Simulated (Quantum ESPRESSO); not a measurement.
K$_{3}$YF$_{6}$, space group Fm-3m (No. 225):

```
CELL_PARAMETERS angstrom
      0.00000     4.71811     4.71811
      4.71811     0.00000     4.71811
      4.71811     4.71811     0.00000
ATOMIC_POSITIONS crystal
  K  0.75000 0.75000 0.75000
  K  0.25000 0.25000 0.25000
  K  0.50000 0.50000 0.50000
  Y  0.00000 0.00000 0.00000
  F  0.76883 0.23117 0.23117
  F  0.23117 0.76883 0.76883
  F  0.23117 0.76883 0.23117
  F  0.76883 0.23117 0.76883
  F  0.23117 0.23117 0.76883
  F  0.76883 0.76883 0.23117
```
The cell comes from the Materials Project (a computed structure). It is K3YF6 in Fm-3m; whether this form has been observed was not checked. Stability against distortions was not tested. Forces on the atoms reach 0.16 eV/Å at this level. The run has no spin polarisation.

```tsv
site	Wyckoff letter	site symmetry
K1	c	-43m
K2	b	m-3m
Y	a	m-3m
F	e	4mm
```

Cores are frozen. Against all-electron runs on small test molecules, this scheme's |Vzz| missed by −6 to +4 % (−29 % in KF) on F.

Q: Where does symmetry force the field gradient to vanish or to be axial, and what does a PBE PAW density (pw.x of a modified build of Quantum ESPRESSO, JTH datasets) with the all-electron reconstruction of Petrilli and co-workers give?

A: 
| site | by symmetry | Vzz (a.u.) | η_Q |
|---|---|---|---|
| K1 | vanishes (cubic site) | 0 | – |
| K2 | vanishes (cubic site) | 0 | – |
| Y | vanishes (cubic site) | 0 | – |
| F | axial, η = 0 (an axis of order 3 or more) | -0.022 | 0.00 |
